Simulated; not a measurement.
LuPd$_{3}$:
```
CELL_PARAMETERS angstrom
      4.08897     0.00000     0.00000
      0.00000     4.08897     0.00000
      0.00000     0.00000     4.08897
ATOMIC_POSITIONS crystal
  Lu 0.00000 0.00000 0.00000
  Pd 0.50000 0.00000 0.50000
  Pd 0.00000 0.50000 0.50000
  Pd 0.50000 0.50000 0.00000
```

Relaxed with PBE.

Question: Which orbitals make up the states near the Fermi level in PBE in a plane-wave PAW code?

Answer: Within 0.5 eV of the Fermi level: Pd 4d 69 %, Lu 5d 15 %, Lu 6s 9 %, outside the projected shells 7 %. Projections are on Löwdin-orthogonalised atomic valence shells; empty p or d shells of many metals are not among them.

Question: Tabulate the density of states.

Answer: States/eV per cell of 4 atoms, in 0.25 eV bins, energy from the Fermi level.

```csv
E (eV),total,Pd 4d,Lu 4f,Lu 5d
-6.70,0.00,0.00,0.00,0.00
-6.45,0.10,0.00,0.00,0.00
-6.20,0.19,0.00,0.00,0.00
-5.95,0.26,0.00,0.00,0.01
-5.70,0.33,0.01,0.00,0.02
-5.45,0.40,0.02,0.00,0.03
-5.20,0.49,0.03,0.00,0.05
-4.95,0.61,0.07,0.00,0.07
-4.70,0.84,0.16,0.02,0.12
-4.45,2.95,1.46,0.33,0.40
-4.20,43.44,6.43,35.57,0.77
-3.95,21.28,3.74,16.18,0.71
-3.70,10.65,7.30,1.84,1.01
-3.45,9.39,7.58,0.83,0.74
-3.20,7.11,6.13,0.38,0.46
-2.95,7.56,6.78,0.24,0.39
-2.70,7.82,7.12,0.15,0.37
-2.45,7.64,6.95,0.07,0.29
-2.20,7.59,6.86,0.05,0.31
-1.95,12.46,11.45,0.07,0.63
-1.70,9.25,8.08,0.07,0.70
-1.45,10.86,9.70,0.10,0.69
-1.20,7.33,6.61,0.04,0.44
-0.95,5.28,4.83,0.02,0.23
-0.70,3.79,3.17,0.01,0.29
-0.45,5.02,3.92,0.01,0.53
-0.20,4.59,3.61,0.00,0.47
0.05,1.91,1.04,0.00,0.42
0.30,0.93,0.17,0.00,0.36
0.55,0.63,0.08,0.00,0.25
0.80,0.38,0.04,0.00,0.14
1.05,0.27,0.03,0.00,0.10
1.30,0.20,0.02,0.00,0.07
1.55,0.17,0.01,0.00,0.05
1.80,0.59,0.07,0.00,0.10
2.05,3.68,0.67,0.00,0.82
2.30,3.63,0.62,0.00,1.34
2.55,3.41,0.52,0.00,1.77
2.80,3.30,0.57,0.00,2.16
3.05,5.28,0.99,0.00,3.61
3.30,4.39,0.66,0.00,3.24
3.55,1.98,0.27,0.00,1.52
3.80,1.35,0.18,0.00,1.06
4.05,1.07,0.14,0.00,0.82
4.30,0.84,0.10,0.00,0.63
4.55,1.08,0.10,0.00,0.73
4.80,1.84,0.15,0.00,1.09
```

Space group Pm-3m (Cu3Au type). The workflow started from a Materials Project entry (that database holds measured and hypothetical structures alike); the Crystallography Open Database files this formula in space group No. 221, but the cells were not matched. Whether it is the stable phase at ambient conditions was not checked. The PBE relaxation kept the symmetry of its start; its stability against distortions is not shown here. No spin polarisation was allowed. Spin–orbit coupling is left out wherever it is not named.

Potentials: the later of the program's two PAW sets.
